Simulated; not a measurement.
Input:

ZnCu$_{2}$GeS$_{4}$:
Space group I-42m (No. 121); a = 5.2552 Å, b = 5.2552 Å, c = 10.5283 Å, α = 90.00°, β = 90.00°, γ = 90.00°

```tsv
atom	site	symmetry	x	y	z
Zn	2a	-42m	0.0000	0.0000	0.0000
Cu	4d	-4..	0.0000	0.5000	0.2500
Ge	2b	-42m	0.0000	0.0000	0.5000
S	8i	..m	0.2560	0.2560	0.1288
```
(The calculation used a cell of 8 atoms; values per cell refer to that cell.)

This is the PBEsol-relaxed structure.

Task: All from PBEsol in a plane-wave PAW code, unless another level is named. Predict the hole effective mass with spin–orbit coupling.

Result: 0.19, 0.19, 0.66 mₑ (principal values).

Task: Predict the formation energy from the elements (no fitted shifts).

Result: -0.48 eV/atom.

Task: Predict the gap with spin–orbit coupling.

Result: 0.39 eV.

Task: And the HSE06 gap on the PBEsol cell?

Result: 1.60 eV.

Task: Next, the weight of the conduction-edge state by species (Voronoi cells)?

Result: S 50 %, Ge 19 %, Cu 19 %, Zn 13 %.

Task: What about the weight of the valence-edge state by species (Voronoi cells)?

Result: Cu 50 %, S 46 %, Ge 3 %, Zn 2 %.

The first step of the workflow began from a Materials Project structure, measured or hypothetical; the Crystallography Open Database copy checked does not list it. Its standing as an ambient phase is unchecked. The cell was relaxed with PBEsol under the symmetry of its start; whether a distortion lowers the energy is not shown. The run is not spin-polarised. The references are the lowest solids computed at this level, not always the standard phases. Scalar-relativistic: spin–orbit coupling is off unless named, which matters more the heavier the elements.

Potentials: the later of the program's two PAW sets.
